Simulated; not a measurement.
The relaxed structure here is a generated cell of Al: the first start was made by placing the elements on the sites of a structure type, and the end was not matched to a known phase here, so it may be hypothetical. Known forms of Al include space group No. 225.

A relaxed structure of Al. Space group Immm (No. 71). All values below come from PBEsol (plane waves to 420 eV, PAW, scalar-relativistic).

```xyz
2
Lattice="-1.3720 2.0495 3.7990 1.3720 -2.0495 3.7990 1.3720 2.0495 -3.7990" Properties=species:S:1:pos:R:3 pbc="T T T"
Al     0.0000     0.0000     5.1005
Al     0.0000     0.0000     2.4974
```

```yaml
volume_per_atom: 21.37 Å³
band_gap: no gap (metallic)
Density of states at the Fermi level: about 0.38 states/eV/atom (0.05 eV Fermi–Dirac broadening, 20×20×20 k-mesh)
shortest_distances: Al–Al 2.60 Å
k-mesh: 20×20×20
```

Band energies at high-symmetry points (eV from the Fermi level; labels of this space group; no spin-orbit coupling), from −5 eV up to 3.7 eV:

```tsv
point	energies
Γ	-0.51 -0.41 0.48 2.12 3.07
X	-1.49 0.56
F2	-4.37 -3.42 -2.31 1.89
Σ0	-4.37 -3.42 -2.31 1.89
Y0	-3.74
U0	-3.74
R	-4.23 -4.15 0.03 1.97 3.26 3.55
W	-2.86 -2.42 -2.12 -1.03 2.05 3.31
```

No spin polarisation in the result.

The run could not lose the symmetry of its start: the end is stationary, and may be a saddle point rather than a minimum.

It was reached from a disturbed copy of a P6/mmm (No. 191) cell, against which it lies -0.28 eV/atom.
